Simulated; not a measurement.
A geometry of Ti away from equilibrium: step 2 of the relaxation of a relaxed Ti cell displaced along its unstable phonon at q = Γ (101i cm⁻¹), largest move 0.15 Å. The numbers are results of PBE (plane waves to 420 eV, PAW, scalar-relativistic), not measurements. Γ-centred k-mesh 8×8×13 on the run's cell (coarser than for final values), Fermi–Dirac smearing 0.05 eV. The plane waves were selected for a different cell earlier on the path.

```
Ti
1.0
    4.70413     0.00000     0.00000
   -2.35206     4.07389     0.00000
    0.00000     0.00000     2.41911
Ti
2
Direct
  0.33333   0.66667   0.14476
  0.66667   0.33333   0.85524
```

### Question
Give the Cartesian forces on all atoms (eV/Å).

### Answer
```csv
atom,Fx,Fy,Fz
Ti1,0.00,0.00,0.58
Ti2,0.00,0.00,-0.58
```

The path ends in P6₃/mmc (No. 194) (hcp (Mg type)). No spin polarisation in the result.

The run could not lose the symmetry of its start.

Of the parent cell (P6/mmm (No. 191)): it is a generated cell of Ti: the first start was made by placing the elements on the sites of a structure type, and the end was not matched to a known phase here, so it may be hypothetical. Known forms of Ti include space group No. 194.
